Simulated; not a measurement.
AuPt$_{2}$:
```xyz
3
Lattice="4.5793 0.0000 0.0000 -2.2897 3.9658 0.0000 0.0000 0.0000 26.0000" Properties=species:S:1:pos:R:3 pbc="T T F"
Au     0.0000     0.0000    13.0000
Pt     0.0000     2.6439    13.0000
Pt     2.2897     1.3219    13.0000
```
The layer is periodic in x and y and isolated along z.

Relaxed with PBE. Special points in fractions of this cell's reciprocal vectors: Γ (0.000, 0.000, 0.000); M (0.500, 0.000, 0.000); K (0.333, 0.333, 0.000).

**Question.** List the band energies nearest the Fermi level at these points for plane-wave PAW PBE with spin–orbit coupling.

**Answer.** In eV from the Fermi level; about four levels below and three above (degenerate sets whole), none deeper than 8.9 eV; points with the same levels are listed once.

| k | below | above |
|---|---|---|
| Γ | -0.28 -0.28 -0.22 -0.22 | 0.33 0.33 1.54 1.54 |
| M | -0.34 -0.34 -0.27 -0.27 | 0.26 0.26 1.03 1.03 |
| K | -0.47 -0.47 -0.18 -0.18 | 0.09 0.09 0.32 0.32 |

Space group P6/mmm. The layer was typed in or built on a layer type; whether it exists free-standing was not checked. It is flat by the symmetry kept. The PBE relaxation kept the symmetry of its start; whether a distortion lowers the energy is not shown. No spin polarisation was allowed.

Potentials: the later of the program's two PAW sets.
